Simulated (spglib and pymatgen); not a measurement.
Space group Pm-3m (No. 221); a = 3.889 Å, b = 3.889 Å, c = 3.889 Å, α = 90.00°, β = 90.00°, γ = 90.00°

```csv
atom,site,symmetry,x,y,z
Ca,1b,m-3m,0.5000,0.5000,0.5000
Ti,1a,m-3m,0.0000,0.0000,0.0000
O,3d,4/mm.m,0.0000,0.0000,0.5000
```

In a 2×2×2 supercell of the conventional cell, repeated periodically, the Ti atom at (0.0000, 0.0000, 0.0000) of the first cell is removed; no atom relaxes.

**Question.** Give the symmetry of the changed crystal and its independent sites.

**Answer.** Cubic, point group m-3m (order 48, from 48), Pearson symbol cP39. (No energy is implied.) Sites in one of the equivalent settings:

Space group Pm-3m (No. 221); a = b = c = 7.7789 Å, α = β = γ = 90.00°

| atom | site | symmetry | x | y | z |
|---|---|---|---|---|---|
| Ca | 8g | .3m | 0.2500 | 0.2500 | 0.2500 |
| Ti | 3d | 4/mm.m | 0.0000 | 0.0000 | 0.5000 |
| Ti | 3c | 4/mm.m | 0.0000 | 0.5000 | 0.5000 |
| Ti | 1b | m-3m | 0.5000 | 0.5000 | 0.5000 |
| O | 6e | 4m.m | 0.0000 | 0.0000 | 0.2500 |
| O | 12h | mm2.. | 0.0000 | 0.2500 | 0.5000 |
| O | 6f | 4m.m | 0.2500 | 0.5000 | 0.5000 |

Structure: Materials Project mp-5827, relaxed with DFT. By spglib and pymatgen, symprec 0.01 Å.
